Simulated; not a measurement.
Input file for the unnamed code:

Unnamed-code input:
```yaml
crystal:
  lattice:
    - [3.375, 0.0, 0.0]
    - [0.0, 3.375, 0.0]
    - [0.0, 0.0, 9.832]
  atoms:
    - { symbol: Ta, position: [0.5, 0.0, 0.7553] }
    - { symbol: Ta, position: [0.0, 0.5, 0.2447] }
    - { symbol: Se, position: [0.5, 0.0, 0.3665] }
    - { symbol: Se, position: [0.0, 0.5, 0.6335] }
    - { symbol: Ta, position: [0.5, 0.0, 0.0776] }
    - { symbol: Ta, position: [0.0, 0.5, 0.9224] }
kpoints:
  mp_grid: { grid: [7, 7, 3] }
hamiltonian:
  xc: r2scan
  dispersion: d4
  pseudopotentials: { kind: paw }
scf:
  occupations: { method: gaussian, width: 0.05 }
relax:
  f_tol: 0.02
  max_steps: 150
  cell: {}
output: { eigenvalues: true }
```

Output (shortened):

```
Relaxation: its limit of steps is 150 (relax.max_steps)
Pseudopotentials: kind: paw
Pseudopotential: Ta, paw, valence charge 13
Pseudopotential: Se, paw, valence charge 16
Functional definition: r2SCAN
Crystal: 6 atoms, lattice volume = 111.993 Å³
Basis set: ecut = 500 eV, 2835 PW (Γ), exchange–correlation on 100×100×288 points (64 copies of the dense FFT grid, shifted against one another)
Bands: 51, of which v1, the nominal top of the filled ones, is band 42 counted from 1 (41 counted from 0)
Symmetry: 16 space group operations
Space group: P4/nmm (ITA 129), of the structure as read, at distance tolerance 4.8e-5 Å
k-points: 20 of 147
PAW frozen core: Ta, regenerated for the run's functional
PAW frozen core: Se, regenerated for the run's functional
Initial wavefunctions: pseudopotential atomic-orbital guess
Eigensolver: davidson
Functional: x = r2scan, c = r2scan; τ floored in thin density (d = 2e-4 eV/Å³)
all-band conjugate gradients solve this SCF's bands
SCF 1 converged in 9 iterations: F = -50737.344182 eV  dr2 = 1.73e-8
relax step   1: F+E_penalty+E_count = -50737.34418179 eV  Δ(F+E_penalty+E_count) = +0.000e0 eV  max|allowed force component| = 2.262e-1 eV/Å  Δτ_max = 0.0000 Å  P = -0.170 GPa  Ω = 111.993 Å³  (9 SCF iters, dr2 threshold 1.00e-7 eV, accepted)
density extrapolation: transplant  |δρ|_rms = 4.725e-2 e/Å³  SAD shift = 8.920e-1 e/Å³
Crystal: 6 atoms, lattice volume = 115.812 Å³
Basis set: ecut = 500 eV, 2949 PW (Γ), exchange–correlation on 100×100×288 points (64 copies of the dense FFT grid, shifted against one another)
Initial density: handed on by an earlier stage of this run
Initial wavefunctions: those handed on with the density
SCF 2 converged in 8 iterations: F = -50737.285201 eV  dr2 = 1.31e-7
relax step   2: F+E_penalty+E_count = -50737.28520075 eV  Δ(F+E_penalty+E_count) = +5.898e-2 eV  max|allowed force component| = 5.927e-1 eV/Å  Δτ_max = 0.1932 Å  P = +1.992 GPa  Ω = 115.812 Å³  energy of the carried Pulay correction = -9.924e-4 eV  (8 SCF …
density extrapolation: transplant  |δρ|_rms = 4.601e-2 e/Å³  SAD shift = 5.145e-1 e/Å³
Crystal: 6 atoms, lattice volume = 114.200 Å³
Basis set: ecut = 500 eV, 2893 PW (Γ), exchange–correlation on 100×100×288 points (64 copies of the dense FFT grid, shifted against one another)
the search or the solves at the SCF's close seem to have found levels that the self-consistency loop had missed (the run counts 1) …
SCF 3 converged in 12 iterations: F = -50737.361616 eV  dr2 = 1.53e-11
relax step   3: F+E_penalty+E_count = -50737.36161584 eV  Δ(F+E_penalty+E_count) = -1.743e-2 eV  max|allowed force component| = 1.180e-1 eV/Å  Δτ_max = 0.0852 Å  P = +0.023 GPa  Ω = 114.200 Å³  energy of the carried Pulay correction = -5.778e-4 eV  (12 SCF iters, accepted)
density extrapolation: transplant  |δρ|_rms = 4.664e-2 e/Å³  SAD shift = 4.217e-2 e/Å³
Crystal: 6 atoms, lattice volume = 114.223 Å³
SCF 4 converged in 6 iterations: F = -50737.363612 eV  dr2 = 3.96e-7
relax step   4: F+E_penalty+E_count = -50737.36361166 eV  Δ(F+E_penalty+E_count) = -1.996e-3 eV  max|allowed force component| = 5.936e-2 eV/Å  Δτ_max = 0.0183 Å  P = +0.688 GPa  Ω = 114.223 Å³  energy of the carried Pulay correction = -5.836e-4 eV  (6 SCF …
density extrapolation: transplant  |δρ|_rms = 4.657e-2 e/Å³  SAD shift = 5.289e-2 e/Å³
Crystal: 6 atoms, lattice volume = 114.750 Å³
SCF 5 converged in 7 iterations: F = -50737.364753 eV  dr2 = 2.19e-7
relax step   5: F+E_penalty+E_count = -50737.36475337 eV  Δ(F+E_penalty+E_count) = -1.142e-3 eV  max|allowed force component| = 4.413e-2 eV/Å  Δτ_max = 0.0107 Å  P = +0.399 GPa  Ω = 114.750 Å³  energy of the carried Pulay correction = -7.199e-4 eV  (7 SCF …
density extrapolation: transplant  |δρ|_rms = 4.644e-2 e/Å³  SAD shift = 3.051e-2 e/Å³
Crystal: 6 atoms, lattice volume = 115.208 Å³
Basis set: ecut = 500 eV, 2909 PW (Γ), exchange–correlation on 100×100×288 points (64 copies of the dense FFT grid, shifted against one another)
SCF 6 converged in 6 iterations: F = -50737.365205 eV  dr2 = 1.62e-7
relax step   6: F+E_penalty+E_count = -50737.36520548 eV  Δ(F+E_penalty+E_count) = -4.521e-4 eV  max|allowed force component| = 9.473e-3 eV/Å  Δτ_max = 0.0072 Å  P = +0.021 GPa  Ω = 115.208 Å³  energy of the carried Pulay correction = -8.379e-4 eV  (6 SCF …
Crystal: 6 atoms, lattice volume = 115.208 Å³
Basis set: ecut = 500 eV, 2909 PW (Γ), exchange–correlation on 100×100×300 points (64 copies of the dense FFT grid, shifted against one another)
Initial wavefunctions: pseudopotential atomic-orbital guess (no wavefunctions were taken with the density)
SCF 7 converged in 6 iterations: F = -50737.366025 eV  dr2 = 1.27e-11
relax step   7: F+E_penalty+E_count = -50737.36602546 eV  Δ(F+E_penalty+E_count) = -8.200e-4 eV  max|allowed force component| = 9.349e-3 eV/Å  Δτ_max = 0.0000 Å  P = +0.023 GPa  Ω = 115.208 Å³  stress off target by 3.51e-2 GPa  SCF on the basis re-selected at …
SCF converged after 6 iterations
Free energy (F): -50737.366025 eV
Harris-Foulkes:  -50737.366025 eV  (|F-HF|=1.53e-10)
Internal energy: -50737.360877 eV  (E = F + TS)
E sigma→0 (E₀):  -50737.363451 eV
Entropy (-TS):   -0.005148 eV (-0.858 meV/atom)
Fermi energy:    16.329446 eV
--- Per-component energies (eV) ---
  E_band       = -1205.332135
  E_kinetic    = 1710.503438
  E_local      = -7130.394131  (includes V_loc(G=0)·N_el)
  E_nonlocal   = -1130.321430
  E_hartree    = 3231.266182
  E_xc         = -1017.080713
  E_vxc        = -1103.255057  (∫ρ·V_xc dr)
  E_paw        = -37542.791848  (= ΣΔE_a)
  E_vpaw       = -69.427059  (= ΣTr[D̂ρ^β])
  E_aug_tail   = -0.000109  (compensation charges beyond the density's cutoff)
  E_vtau       = 55.029755  (kinetic-family band-sum trace: ∫τ·v_τ [+ j·A + Jᵃ·Aᵃ] dr)
  E_ewald      = -8851.287358
  E_disp       = -0.700247  (pairwise vdW)
  E_core_change = -6.554662  (= ΣΔE_core)
  E_smearing   = -0.005148  (= −TS)
  E_closure    =  0.000000  (closes the sum)
  Σ components = -50737.366025   (vs F -50737.366025, Δ=0.00e0)
--- Forces (eV/Å), atoms counted from 1 ---
  atom   1  Ta     0.00000000     0.00000000     0.00742381
  atom   2  Ta     0.00000000     0.00000000    -0.00742381
  atom   3  Se     0.00000000     0.00000000     0.00934940
  atom   4  Se     0.00000000     0.00000000    -0.00934940
  atom   5  Ta     0.00000000     0.00000000    -0.00090738
  atom   6  Ta     0.00000000     0.00000000     0.00090738
  max |Σ_I F_I| component: 1.73e-18 eV/Å
--- Stress (GPa, compression-positive) ---
        0.035105       0.000000       0.000000
        0.000000       0.035105       0.000000
        0.000000       0.000000      -0.000612
  P = ⅓ Tr σ = 0.0232 GPa (0.232 kbar)
  The stress holds the Pulay correction. Without it, at fixed plane waves, as pw.x and ABINIT print it: P = -0.0175 GPa
  The stress includes an estimate of the error left by incomplete SCF convergence (largest component 0.0000 GPa).
--- Band table (eV; the first three rows and the last of 20) ---
  k-point 0: bands = ["-54.0362", "-54.0353", "-53.0310", "-52.9049", "-33.5204", "-33.5204", "-33.5142", "-33.5142", "-33.5138", "-33.5138", "-33.5010", "-33.5009", "-33.4957", "-33.4956", "-19.9516", "-19.9516", "-19.9330", "-19.9330", "-19.8909", …
  k-point 1: bands = ["-54.0362", "-54.0353", "-53.0310", "-52.9049", "-33.5204", "-33.5204", "-33.5142", "-33.5142", "-33.5138", "-33.5138", "-33.5010", "-33.5009", "-33.4957", "-33.4956", "-19.9516", "-19.9516", "-19.9330", "-19.9330", "-19.8911", …
  k-point 2: bands = ["-54.0345", "-54.0337", "-53.0241", "-52.9104", "-33.5202", "-33.5202", "-33.5142", "-33.5141", "-33.5139", "-33.5137", "-33.5013", "-33.5012", "-33.4952", "-33.4951", "-19.9889", "-19.9888", "-19.9394", "-19.9245", "-19.9035", …
  k-point 19: bands = ["-54.0213", "-54.0212", "-52.9612", "-52.9550", "-33.5184", "-33.5184", "-33.5152", "-33.5151", "-33.5147", "-33.5146", "-33.5028", "-33.5028", "-33.4904", "-33.4904", "-20.1535", "-20.1458", "-20.1166", "-20.1113", "-19.8071", …
  band table: 51 of 51 bands, residual norms ≤ 1.0e-3 eV
--- Relaxed structure (6 steps of the walk, 5 accepted, 1 SCFs on fresh bases) ---
  F+E_penalty+E_count = -50737.36602546 eV   max|allowed force component| = 9.349e-3 eV/Å   (the final SCF, on the basis selected at the relaxed cell)
to start a new deck from the relaxed geometry:
  cell:  # Å, volume = 115.2082 Å³
    - [3.3735336563812317, 0.0, 0.0]
    - [0.0, 3.3735336563812317, 0.0]
    - [0.0, 0.0, 10.123098714043332]
  atoms:
    - { symbol: Ta, position: [0.5, 0.0, 0.7643796573614342] }
    - { symbol: Ta, position: [0.0, 0.5, 0.2356203426385658] }
    - { symbol: Se, position: [0.5, 0.0, 0.35536753673371496] }
    - { symbol: Se, position: [0.0, 0.5, 0.644632463266285] }
    - { symbol: Ta, position: [0.5, 0.0, 0.07474079719246235] }
    - { symbol: Ta, position: [0.0, 0.5, 0.9252592028075375] }
```

Cost: about 2.0 core-minutes (a rough figure) on shared cores.

The workflow started from an entry of the Crystallography Open Database (COD). Whether it is the stable phase at ambient conditions was not checked. The r²SCAN+D4 relaxation kept the symmetry of its start; its stability against distortions is not shown here. No spin polarisation was allowed. Spin–orbit coupling is left out wherever it is not named.

Potentials: the later of the program's two PAW sets.

The unnamed code is a plane-wave DFT program.
